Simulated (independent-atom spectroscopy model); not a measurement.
Simulated: angle-resolved photoelectron peak ratio of a uniform film on a substrate, with effective attenuation lengths from TPP-2M inelastic mean free paths (nominal band gaps) corrected for elastic scattering by the single-scattering albedo, Dirac-Hartree-Slater cross sections, magic-angle geometry in the dipole approximation. Angles are from the surface normal. Film CaF₂ (2.82 g/cm³) on Si (2.33 g/cm³), photon energy 1486.7 eV, peaks F 1s (film) and Si 2s (substrate).

Attenuation lengths: 2.19 nm for the film peak in the film, 3.41 nm for the substrate peak in the film and 2.75 nm in the substrate.

Question: The model is R = R∞·[1 − exp(−d/(L_f cos θ))]/exp(−d/(L_s cos θ)), with L_f and L_s the lengths of the film and substrate peaks in the film, and R∞ = 3.219 the ratio of the two bulk signals. How thick is the film?

```csv
emission angle (°),film/substrate ratio
0,1.14
10,1.16
20,1.22
30,1.33
40,1.52
45,1.66
50,1.84
55,2.09
```

Answer: d = 0.74 nm. At normal emission 1 − exp(−d/L_f) = 0.286 and exp(−d/L_s) = 0.805, which gives R ≈ 1.14.
